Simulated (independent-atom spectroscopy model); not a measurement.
**Electron backscattering and penetration of LaAg₃**

Material: LaAg₃, density 8.437 g/cm³ (from a DFT-relaxed cell). Monte Carlo simulation with 6000 electron tracks, free-atom Dirac elastic cross sections and the Joy-Luo stopping power; no straggling, secondaries or channelling.

Beam tilt 45° from the normal.

```
beam (keV)  backscatter coefficient  mean exit energy / beam energy  depth holding 99 % of tracks (nm)  median deposition depth (nm)  radius holding 90 % of exits (nm)
        10                     0.49                            0.77                                360                            96                                200
        20                     0.51                            0.78                               1100                           290                                610
        30                     0.52                            0.79                               2000                           560                               1100
```

Run: 2.0 s of CPU time on 1 thread of Intel(R) Xeon(R) Processor @ 2.60GHz (shared host), peak memory 0.87 GiB.
